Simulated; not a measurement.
Task: Monolayer Cu (flat honeycomb-type, P6/mmm in the vacuum cell, 2 atoms) is relaxed with the unnamed program at the PBE level (PAW). What in-plane lattice constant results?

Result: a = 3.962 Å.

Electronic character: metallic. Work function: 4.93 eV. Highest zone-centre frequency: 271 cm⁻¹. Dynamical stability at Γ: unstable, down to 69i cm⁻¹.

The layer was typed in or built on a layer type; whether it exists free-standing was not checked. It is flat by the symmetry kept. The cell was relaxed with PBE under the symmetry of its start. The run is not spin-polarised. As this level gives no gap, phonon frequencies hold no LO–TO term and depend on the k-mesh and smearing (Fermi–Dirac, 0.1 eV here).

Potentials: the later of the program's two PAW sets.
